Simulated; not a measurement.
**How much do the gradients of NbNiB₂ depend on the method?**

Cell: a Materials Project structure (computed, not necessarily an observed phase), taken as it stands.

Space group Pnma (No. 62); a = 6.0493, b = 3.1289, c = 8.2103 Å.

```csv
site,Wyckoff,site symmetry,x,y,z
Nb,4c,.m.,0.1322,0.2500,0.8673
Ni,4c,.m.,0.9990,0.2500,0.3849
B9,4c,.m.,0.2412,0.2500,0.5769
B13,4c,.m.,0.1709,0.2500,0.1670
```

One atom of each set is listed.

First run. The numbers come from a DFT calculation (PBE, plane waves and PAW, scalar-relativistic, collinear spin, 420 eV cutoff, Γ-centred 6×11×4 k-points, Fermi–Dirac smearing 0.05 eV). Start moments as typed (μB): 1.5 on each Ni, none on the rest.

```csv
site,V_zz (10²¹ V/m²),η
Nb,-3.39,0.44
Ni,-2.64,0.92
B9,0.23,0.06
B13,0.31,0.29
```

Second run. The same atoms and settings, except that the functional is r2SCAN and the cutoff is 500 eV.

Question: What does the second run give?

Answer: 

| site | V_zz | η | change of V_zz |
| --- | --- | --- | --- |
| Nb | -3.33 | 0.55 | +0.06 |
| Ni | -2.62 | 0.92 | +0.02 |
| B9 | 0.22 | 0.04 | -0.01 |
| B13 | 0.31 | 0.31 | 0.00 |

The largest change of V_zz is on Nb, from -3.39 to -3.33. In per cent, |V_zz| changes by -2 on Nb, -1 on Ni (all sites that start above 2).

With no gap above 0.1 eV, as in a metal, the gradients can converge slowly in k. Without spin–orbit coupling (the program notes it for Nb) the gradients can shift by some per cent, and by up to a factor of two, as the program warns. With these PAW files V_zz is typically within 2 to 3 % of all-electron values, but misses above 10 % occur on Ni. The start moments die out, and the run ends without spin.
For the second run: At this cell the principal stresses reach 5 GPa in size with r2SCAN, which can matter for small gradients. The program didn't check the stability of this electronic state in full, so a lower one may lie near.

Run times: of two timed runs behind this (inputs of 16 atoms), the shorter took 5.8 min of wall time and the longer 15 min, on one thread of Arm Neoverse V1. Launch command: `dft run input.yaml --threads 1 --pin off --max-ram 3072MiB --backend cpu --events-out ev --progress --plain --runs-dir out`. The hosts were shared, and the program was a development build.
